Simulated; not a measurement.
TePb4Se3 and its competing phases

Theory: DFT PBE, scalar-relativistic, plane waves, PAW. Settings: cutoff 420 eV, Γ-centred meshes spaced at most about 0.3 Å⁻¹ (2π included), Gaussian smearing. No spin polarisation.

Formation energies are uncorrected and refer to the elements' standard structures at the same level.

All energies are static (0 K, no zero-point motion). Spin–orbit coupling, which can matter for Pb and Te, is left out. The reference forms of Se and Te are held partly by dispersion forces, which this level lacks.

The competitors are the elements and 6 reference phases of this chemical system (from databases or known types: PbSe, Te3Se, TePb, TePb2Se, TeSe, TeSe2), relaxed at the same level; other known phases may be missing.

The candidate was reached from: Te and Se ordered on rock salt sites.

```
Te Pb Se
1.0
     4.46928    0.00000    0.00000
     0.00000    4.46928    0.00000
     0.00000    0.00000   12.61040
Te Pb Se
1 4 3
Direct
  0.00000 0.00000 0.00000
  0.00000 0.00000 0.74250
  0.50000 0.50000 0.00000
  0.00000 0.00000 0.25750
  0.50000 0.50000 0.50000
  0.50000 0.50000 0.25227
  0.00000 0.00000 0.50000
  0.50000 0.50000 0.74773
```

Question: Is it stable, and against what?

Answer: Not stable. Its formation energy is -0.506 eV/atom. The lowest competing mixture at this composition is this:

```
phase      space group             source  share of atoms  ΔE_f (eV/atom)
 PbSe  Fm-3m (No. 225)  Materials Project          0.7500          -0.565
 TePb  Fm-3m (No. 225)      textbook type          0.2500          -0.408
```

The mixture lies at -0.526 eV/atom, and the candidate lies 20 meV/atom above it. The candidate matches no cell in the subsets of the Crystallography Open Database and the Materials Project at hand. Such a margin is small enough for a metastable phase. Whether it is a true minimum wasn't tested by phonons.
